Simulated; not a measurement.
TiPbO3 (P4mm), relaxed with LDA (plane waves, PAW): a = 3.855 Å, b = 3.855 Å, c = 4.053 Å, α = 90.00°, β = 90.00°, γ = 90.00°.

- gap (eV) = 1.56
- ΔH_f (eV/atom) = -2.45
- K_Hill (GPa) = 116
- G_Hill (GPa) = 61.9
- ε∞ = 7.44
- ε0 = 123
- highest Γ mode, no LO–TO term (cm⁻¹) = 628
- Θ_D (K) = 394

Q: The same phase is relaxed and computed with r²SCAN in the same code. What are the cell and these values now?

A: a = b = 3.8423 Å, c = 4.4847 Å, α = β = γ = 90.00°.

gap (eV): 2.15
ΔH_f (eV/atom): -2.52
K_Hill (GPa): 73.0
G_Hill (GPa): 44.0
ε∞: 5.94
ε0: 40.1
highest Γ mode, no LO–TO term (cm⁻¹): 741
Θ_D (K): 336

Relaxed far from the usual cell of the phase: TiPbO3, P4mm (Ti on 1b, Pb on 1a, O on 1b, O on 2c) with r²SCAN. All cells were relaxed under the symmetry of their starts (and spin orders); stability against distortions was not tested throughout. Rows with no word on spin ran without spin polarisation. Spin–orbit coupling is left out wherever it is not named.

Potentials: the later of the program's two PAW sets.

The program is a plane-wave DFT code.

Formation energies count from the lowest solids of the elements computed at the same level, not from gases.
